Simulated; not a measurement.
**Fields on a plane of Cu3Au (Cu3Au type)**

```xyz
4
Lattice="3.7348 0.0000 0.0000 0.0000 3.7348 0.0000 0.0000 0.0000 3.7348" Properties=species:S:1:pos:R:3 pbc="T T T"
Cu     0.0000     1.8674     1.8674
Cu     1.8674     1.8674     0.0000
Cu     1.8674     0.0000     1.8674
Au     0.0000     0.0000     0.0000
```

The slice is a {210} plane (indices of the conventional cell) through the point (0.000, 0.500, 0.500) (fractional), spanned by u = [100] and v = [021] in vectors of this cell: u (3.73 Å) and v (8.35 Å, at 90° to u). It covers one period; positions are fractions (u, v).

Atoms on it: Cu at (0.00, 0.00); Cu at (0.50, 0.50). Other atoms lie within 1 Å of the plane.

These are r2SCAN (plane waves to 500 eV, PAW, scalar-relativistic) values and carry that method's errors. k mesh 13×13×13. Near the nuclei the fields are pseudised (PAW); where an atom keeps semicore shells as valence, they peak there. Cu3Au is run without spin polarisation. Cu3Au was relaxed with its symmetry unable to fall. Spin-orbit coupling is left out, though Au is heavy.

```
|%%##++::..          ..::++##|
|**++--..              ..--++|
|----::..              ..::--|
|......    ..........    ....|
|....    ......::......    ..|
|............::::::..........|
|::::........::::::........::|
|----::........::........::--|
|==--::::..............::::--|
|==--::::..          ..::::--|
|----::....          ....::--|
|::::::..................::::|
|..........::------::........|
|      ..::--++**++--::..    |
|      ..::++##%%##++::..    |
|      ..--**%%@@%%**--..    |
|      ..::++##%%##++::..    |
|      ..::--++**++--::..    |
|..........::------::........|
|::::::..................::::|
|----::....          ....::--|
|==--::::..          ..::::--|
|==--::::..............::::--|
|----::........::........::--|
|::::........::::::........::|
|............::::::..........|
|....    ......::......    ..|
|......    ..........    ....|
|----::..              ..::--|
|**++--..              ..--++|
|%%##++::..          ..::++##|
|@@%%**--..          ..--**%%|
```
Scale: ten equal steps from -0.91 (start of ' ') to 1.85 (end of '@'), in the order ' .:-=+*#%@'. Values: log₁₀ of the valence density in e/Å³. The map has 14 points along u (two characters each, u = 0 at the left) and 32 along v (v = 0 in the bottom row). The scale is logarithmic, as a density can span decades between atoms and voids.

```
|xx=. ::::: .=x|
|*=. .:::::. .=|
|..  ::...::  .|
|  .-:.   .:-. |
|----:     :---|
|===-.  .  .-==|
|++==.     .==+|
|%#+=:     :=+#|
|@%*=-.   .-=*%|
|@%*==-:.:-==*%|
|%#+==-:.:-==+#|
|*+==-.   .-==+|
|===-. ... .-==|
|---. .=*=. .--|
|...  =xxx=  ..|
|... .+xxx+. ..|
|...  =xxx=  ..|
|---. .=*=. .--|
|===-. ... .-==|
|*+==-.   .-==+|
|%#+==-:.:-==+#|
|@%*==-:.:-==*%|
|@%*=-.   .-=*%|
|%#+=:     :=+#|
|++==.     .==+|
|===-.  .  .-==|
|----:     :---|
|  .-:.   .:-. |
|..  ::...::  .|
|*=. .:::::. .=|
|xx=. ::::: .=x|
|xx+. .:::. .+x|
```
Scale: ten equal steps from 0.14 (start of ' ') to 0.44 (end of '@'), in the order ' .:-=+*#%@'. Values: electron localisation function (ELF). The map has 14 points along u (one character each, u = 0 at the left) and 32 along v (v = 0 in the bottom row). Points within 0.5 Å of a nucleus are blanked (x), as the pseudised field means little there.
